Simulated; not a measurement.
The relaxed structure here is a generated cell of Pb: the first start was made by placing the elements on the sites of a structure type, and the end was not matched to a known phase here, so it may be hypothetical. Known forms of Pb include space group No. 225.

The end point of a relaxation of Pb. Space group Fd-3m (No. 227), diamond type. Level of theory: PBEsol (plane waves to 420 eV, PAW, scalar-relativistic).

```xyz
2
Lattice="0.0000 3.4553 3.4553 3.4553 0.0000 3.4553 3.4553 3.4553 0.0000" Properties=species:S:1:pos:R:3 pbc="T T T"
Pb     1.7277     1.7277     1.7277
Pb     0.0000     0.0000     0.0000
```

```yaml
volume_per_atom: 41.25 Å³
band_gap: no gap (metallic)
Density of states at the Fermi level: about 0.37 states/eV/atom (0.05 eV Fermi–Dirac broadening, 12×12×12 k-mesh)
shortest_distances: Pb–Pb 2.99 Å
k-mesh: 12×12×12
```

Band energies at high-symmetry points (eV from the Fermi level; labels of this space group; no spin-orbit coupling), from −5 eV up to 2.1 eV:

```
point               energies
-----  ---------------------
Γ       -3.99 0.42 0.42 0.42
X      -1.91 -1.91 0.85 0.85
U           -2.66 -1.59 0.97
K           -2.66 -1.59 0.97
L          -0.97 -0.71 -0.71
W                -2.37 -2.37
```

No spin polarisation in the result.

The run could not lose the symmetry of its start: the end is stationary, and may be a saddle point rather than a minimum.

All atoms sit on sites fixed by symmetry, so only the cell could relax.
